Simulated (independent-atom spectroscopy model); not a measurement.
X-ray fluorescence of Rb₂NaYF₆

Material: Rb₂NaYF₆, density 3.745 g/cm³ (from a cell in the Crystallography Open Database). Simulated primary fluorescence of a thick homogeneous sample (Sherman equation, xraylib cascade cross sections); no secondary enhancement or detector response. Only a fixed set of main lines is modelled (Kα, Kβ; from Sc Lℓ, Lη, Lα, Lβ1-4,6,15, Lγ1-3; from Gd Mα and Mβ, which are rough), and Siegbahn partners within 80 eV are merged at their weighted mean. Lines under 1 keV or 0.3 % are left out.

Input settings:

```yaml
task: "xrf"
elements: ["Rb", "Na", "Y", "F"]
counts: [2, 1, 1, 6]
density: 3.745   # g/cm^3
photon_energy: 15.0   # keV
incidence_angle: 90   # deg
take_off_angle: 30   # deg
```

Conditions: 15 keV photons, incidence 90°, take-off 30° from the surface.

```tsv
energy (keV)	assignment	relative intensity	depth (μm)
1.041	Na Kα1,2	1.9	0.38
1.482	Rb Lℓ	2.9	0.80
1.542	Rb Lη	1.3	0.88
1.686	Y Lℓ	2.8	1.1
1.694	Rb Lα1,2	100.0	1.1
1.752	Rb Lβ1	52.2	1.2
1.762	Y Lη	1.3	1.2
1.775	Rb Lβ6	0.62	1.3
1.823	Rb Lβ3,4	9.9	0.68
1.922	Y Lα1,2	40.0	0.61
1.996	Y Lβ1	20.7	0.67
2.051	Rb Lγ2,3	1.2	0.71
2.068	Y Lβ3,4	7.1	0.66
2.347	Y Lγ2,3	1.0	0.68
```

The depth is the 1/e sampling depth of each line in this geometry.

Q: How do the shares of the listed intensity compare with the atomic fractions?

A: Rb: 69.2 % of the intensity, 20.0 % of the atoms; Y: 30.0 % of the intensity, 10.0 % of the atoms; Na: 0.8 % of the intensity, 10.0 % of the atoms. Excitation, fluorescence yield and absorption in the matrix differ from line to line. No peak is listed for F (not excited, outside the range or under the cut).
